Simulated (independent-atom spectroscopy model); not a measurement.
TbSi₂Ru₂: neutron scattering length density

Material: TbSi₂Ru₂, density 8.542 g/cm³ (from a cell in the Crystallography Open Database). Calculated from tabulated bound coherent scattering lengths (real part) and cross sections, with absorption scaled as 1/v; nuclear scattering only.

Input settings:

```yaml
task: "neutron"
elements: ["Tb", "Si", "Ru"]
counts: [1, 2, 2]
density: 8.542   # g/cm^3
wavelength: 1.54   # A
hydrogen: "none present"
```

Wavelength 1.54 Å.

- Scattering length density: 3.66 × 10⁻⁶ Å⁻²
- Critical q: 0.0136 Å⁻¹
- Absorption coefficient: 0.305 cm⁻¹
- Incoherent coefficient: 0.0100 cm⁻¹
- N × coherent cross section (no crystal structure): 0.291 cm⁻¹
- 1/e length, absorption and incoherent: 31.8 mm
- X-ray scattering length density at Cu Kα (rₑNΣf₁, Henke): 59.9 × 10⁻⁶ Å⁻²
